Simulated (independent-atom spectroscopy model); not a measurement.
Calculated for a thin film: kinematic factor at the mean atomic weight, Rutherford cross section in the laboratory frame with L'Ecuyer screening, area = atoms × cross section. Energy loss, isotope splitting and nuclear resonances are left out, resolution is ideal, and atoms about as light as the ion give no peak. Conditions: 2.3 MeV ⁴He ions, scattering angle 120°.

Question: Which composition gives this spectrum?

| energy (keV) | relative intensity |
| --- | --- |
| 1468 | 3.9 |
| 2054 | 100.0 |
| 2116 | 84.9 |

In this model the signal per atom, relative to the largest, is 0.0462 for the peak at 1468, 0.589 for the peak at 2054, 1.00 for the peak at 2116.

A. Nd₂Al₃Pd
B. NdAlPd
C. NdAl₃Pd₂
D. NdAlPd₂

Answer: D. Assignments: 1468 Al, 2054 Pd, 2116 Nd. Intensity over signal per atom gives Al 3.9/0.0462 ≈ 85, Pd 100.0/0.589 ≈ 170, Nd 84.9/1.00 ≈ 85, in the ratio 1 : 2 : 1.
